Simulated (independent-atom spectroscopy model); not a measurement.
Calculated thin-foil intensities (RBEB ionisation, xraylib yields and rates) for an ideal detector. Only a fixed set of main lines is modelled (Kα, Kβ; from Sc Lℓ, Lη, Lα, Lβ1-4,6,15, Lγ1-3; from Gd Mα and Mβ, which are rough), and Siegbahn partners within 80 eV are merged at their weighted mean. Lines under 0.5 % are left out. Conditions: 120 keV beam, spectrum up to 40 keV.

Question: Every element of the compound shows at least one peak. Which elements are present, and in what ratio?

| energy (keV) | relative intensity |
| --- | --- |
| 0.930 | 5.2 |
| 0.949 | 1.3 |
| 1.979 | 24.4 |
| 2.052 | 9.5 |
| 2.422 | 100.0 |
| 2.525 | 50.9 |
| 8.041 | 4.5 |
| 8.041 | 0.67 |
| 8.905 | 0.60 |
| 9.167 | 13.8 |
| 9.419 | 2.8 |
| 10.510 | 0.86 |
| 10.708 | 5.1 |
| 10.731 | 5.4 |
| 10.839 | 47.8 |
| 10.868 | 1.0 |
| 10.919 | 2.5 |
| 12.480 | 0.71 |
| 12.513 | 0.99 |
| 12.691 | 2.3 |
| 12.976 | 10.3 |
| 13.024 | 17.9 |
| 13.211 | 2.5 |
| 15.248 | 3.7 |
| 15.582 | 0.60 |
| 15.709 | 0.71 |

In this model the signal per atom, relative to the largest, is 0.624 for the peak at 0.930, 0.978 for the peak at 1.979, 1.00 for the peak at 2.422.

Answer: CuBi₁₂Ir₃. Assignments: 0.930 Cu Lα1,2, 0.949 Cu Lβ1, 1.979 Ir Mα1,2, 2.052 Ir Mβ, 2.422 Bi Mα1,2, 2.525 Bi Mβ, 8.041 Cu Kα1,2, 8.041 Ir Lℓ, 8.905 Cu Kβ1,3, 9.167 Ir Lα1,2, 9.419 Bi Lℓ, 10.510 Ir Lβ4, 10.708 Ir Lβ1, 10.731 Bi Lα2, 10.839 Bi Lα1, 10.868 Ir Lβ3, 10.919 Ir Lβ2,15, 12.480 Bi Lβ6, 12.513 Ir Lγ1, 12.691 Bi Lβ4, 12.976 Bi Lβ2,15, 13.024 Bi Lβ1, 13.211 Bi Lβ3, 15.248 Bi Lγ1, 15.582 Bi Lγ2, 15.709 Bi Lγ3. Intensity over signal per atom gives Cu 5.2/0.624 ≈ 8.3, Ir 24.4/0.978 ≈ 25, Bi 100.0/1.00 ≈ 100, in the ratio 1 : 3 : 12.
